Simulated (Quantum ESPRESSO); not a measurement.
# Electric field gradients in AlInSb₂

```xyz
4
Lattice="4.5062 0.0000 0.0000 0.0000 4.5062 0.0000 0.0000 0.0000 6.3488" Properties=species:S:1:pos:R:3 pbc="T T T"
Al     0.0000     0.0000     0.0000
In     2.2531     2.2531     3.1744
Sb     0.0000     2.2531     1.4816
Sb     2.2531     0.0000     4.8672
```
The cell comes from the Materials Project (a computed structure). It is AlInSb2 in P-4m2; whether this form has been observed was not checked. Stability against distortions was not tested.

Computed: field gradients by a PBE PAW density (pw.x of a modified build of Quantum ESPRESSO, JTH datasets) with the all-electron reconstruction of Petrilli and co-workers, 20 Ha, k-mesh 5×5×4 through Γ.

```csv
site,site symmetry,Vzz (a.u.),η_Q,∣C_Q∣ (MHz)
Al (atom 1),-4m2,0.053,0.00,1.81 (²⁷Al)
In (atom 2),-4m2,-0.091,0.00,16.4 (¹¹⁵In)
"Sb (atoms 3, 4)",2mm,-0.287,0.07,36.7 (¹²¹Sb)
```

Quadrupole moments taken as inputs (sizes, barn, from the tables of PySCF and pymatgen): ²⁷Al 0.1466, ¹¹⁵In 0.77, ¹²¹Sb 0.543.

Convention: |Vzz| is the largest principal value, η_Q = (Vxx − Vyy)/Vzz, |C_Q| = |eQVzz/h|. Cores are frozen. Against all-electron runs on small test molecules, this scheme's |Vzz| missed by −7 % on Al, −17 % on In. Sb had no test against all-electron runs. Spin–orbit coupling is left out, a limit on In, Sb.
